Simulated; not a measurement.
Given:

MoIr (rock salt, space group No. 225), a = 5.118 Å, b = 5.118 Å, c = 5.118 Å, α = 90.00°, β = 90.00°, γ = 90.00°; the cell used has 2 atoms.

This is the PBEsol-relaxed structure.

### Question
All from PBEsol in a plane-wave PAW code, unless another level is named. Estimate the bulk modulus (Birch–Murnaghan fit).

### Answer
246 GPa.

### Question
Give the highest zone-centre frequency.

### Answer
61 cm⁻¹.

### Question
Give the elastic constants (relaxed ions, GPa).

### Answer
C11 = 253, C12 = 244, C44 = -4.5.

Space group Fm-3m (rock salt). The start of the workflow was typed in or built on a structure type; neither database checked (COD, Materials Project) lists it. COD files the formula under space group No. 51. Whether it is the stable phase at ambient conditions was not checked. Symmetry was held in the PBEsol relaxation. At this level the phase is mechanically unstable. No spin polarisation was allowed. Its formation energy is positive at this level, so the cell may be metastable or incomplete. As this level gives no gap, shear constants depend on the k-mesh and smearing (Fermi–Dirac, 0.1 eV here). As this level gives no gap, phonon frequencies hold no LO–TO term and depend on the k-mesh and smearing (Fermi–Dirac, 0.1 eV here). Scalar-relativistic: spin–orbit coupling is off unless named, which matters more the heavier the elements.

Potentials: the earlier of the program's two PAW sets. The files were generated under PBE; for other functionals the program regenerates the frozen cores, and for LDA and PBEsol the local potential too.
